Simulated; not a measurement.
## Computed properties of CsCl

CsCl:
```cif
data_ClCs
_chemical_formula_sum 'Cs1 Cl1'
_space_group_name_H-M_alt 'P 1'
_space_group_IT_number 1
_cell_length_a 4.97812
_cell_length_b 4.97812
_cell_length_c 4.97812
_cell_angle_alpha 60.000
_cell_angle_beta 60.000
_cell_angle_gamma 60.000
loop_
_space_group_symop_operation_xyz
  'x, y, z'
loop_
_atom_site_label
_atom_site_type_symbol
_atom_site_fract_x
_atom_site_fract_y
_atom_site_fract_z
_atom_site_occupancy
Cs1 Cs 0.00000 0.00000 0.00000 1
Cl1 Cl 0.50000 0.50000 0.50000 1
```

Space group Fm-3m (No. 225), rock salt; conventional cell a = 7.040 Å, b = 7.040 Å, c = 7.040 Å, α = 90.00°, β = 90.00°, γ = 90.00°.

Method: plane-wave PAW HSE06. Structure relaxed to zero pressure with the same functional. Other levels are named where they apply.

**Cell and energy**

```yaml
volume_per_atom: 43.62 Å³
density: 3.20 g/cm³
```

**Electronic structure**

```yaml
band_gap: 6.13 eV (smallest direct gap 6.15 eV)
valence_band_maximum: at X
conduction_band_minimum: at Γ
Gap with spin–orbit coupling: 6.04 eV (at the special points and the edges found without it)
```

**Mechanics**

```yaml
Bulk modulus (Birch–Murnaghan fit): 129 kbar
Pressure derivative B′: 5.2
```

**Charges**

```yaml
bader_charges: Cs +0.86, Cl -0.86 e
```

The first step of the workflow began from a Materials Project structure, measured or hypothetical; the Crystallography Open Database files this formula in space group No. 225, but the cells were not matched. It is not the phase usual at ambient conditions (space group No. 221). The HSE06 relaxation kept the symmetry of its start; its stability against distortions is not shown here. The hybrid was solved on a coarse mesh, the path and, where they were found, the r²SCAN edge points; its band edges are the extreme levels among these. Scalar-relativistic: spin–orbit coupling is off unless named, which matters more the heavier the elements.

Potentials: the earlier of the program's two PAW sets.
